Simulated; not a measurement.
According to PBEsol (plane waves, PAW), B$_{6}$P in the trigonal phase (R-3m; B on 18h, B on 18h, P on 6c) relaxes to a = 5.970 Å, c = 11.788 Å. Its formation energy from the elements is -0.29 eV/atom, with no fitted shifts.

It is gapped at this level: 2.39 eV (smallest direct gap 2.42 eV). HSE06 on the same cell gives 3.25 eV. The electron mass is 0.19, 0.55, 1.0 mₑ (principal values). The hole mass is 0.36, 0.75, 7.2 mₑ (principal values).

The bulk modulus is 204 GPa.

The workflow started from a Materials Project entry (that database holds measured and hypothetical structures alike); the Crystallography Open Database copy checked does not list it. Whether it is the stable phase at ambient conditions was not checked. Symmetry was held in the PBEsol relaxation; its stability against distortions is not shown here. The references are the lowest solids computed at this level, not always the standard phases.

Potentials: the later of the program's two PAW sets.
